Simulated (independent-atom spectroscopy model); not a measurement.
## X-ray reflectivity of Si₃N₄ / MgO

Model calculation of the specular X-ray reflectivity by Parratt recursion with Névot-Croce roughness and Henke factors; no beam divergence or background; θ is the grazing angle of incidence, not 2θ. Photon energy 8047.8 eV; layers from the top.

| layer | density (g/cm³) | thickness (nm) | roughness of its top (nm) |
| --- | --- | --- | --- |
| Si₃N₄ | 2.71 | 47.6 | 0.81 |
| MgO | 3.58 | substrate | 0.34 |

(θ (°), log₁₀ R): (0.070, 0.00), (0.090, -0.01), (0.110, -0.01), (0.130, -0.01), (0.150, -0.01), (0.170, -0.01), (0.190, -0.02), (0.210, -0.02), (0.230, -0.04), (0.250, -1.02), (0.270, -0.21), (0.290, -0.89), (0.310, -0.99), (0.330, -2.03), (0.350, -1.57), (0.370, -1.48), (0.390, -2.00), (0.410, -2.38), (0.430, -1.93), (0.450, -2.00), (0.470, -2.54), (0.490, -2.71), (0.510, -2.32), (0.530, -2.37), (0.550, -2.85), (0.570, -3.13), (0.590, -2.70), (0.610, -2.67), (0.630, -3.03), (0.650, -3.55), (0.670, -3.10), (0.690, -2.94), (0.710, -3.17), (0.730, -3.78), (0.750, -3.57), (0.770, -3.24), (0.790, -3.31), (0.810, -3.80), (0.830, -4.12), (0.850, -3.59), (0.870, -3.49), (0.890, -3.79), (0.910, -4.51), (0.930, -4.06), (0.950, -3.74), (0.970, -3.84), (0.990, -4.41), (1.010, -4.70), (1.030, -4.08), (1.050, -3.98), (1.070, -4.29), (1.090, -5.21), (1.110, -4.57), (1.130, -4.21), (1.150, -4.30), (1.170, -4.90), (1.190, -5.38), (1.210, -4.56), (1.230, -4.42), (1.250, -4.71)

The reflectivity stays below one half from 0.29° on. Away from its ends the grid shows 12 minima deeper than 0.02 in log₁₀ R, and log₁₀ R is -4.7 at 1.25°.
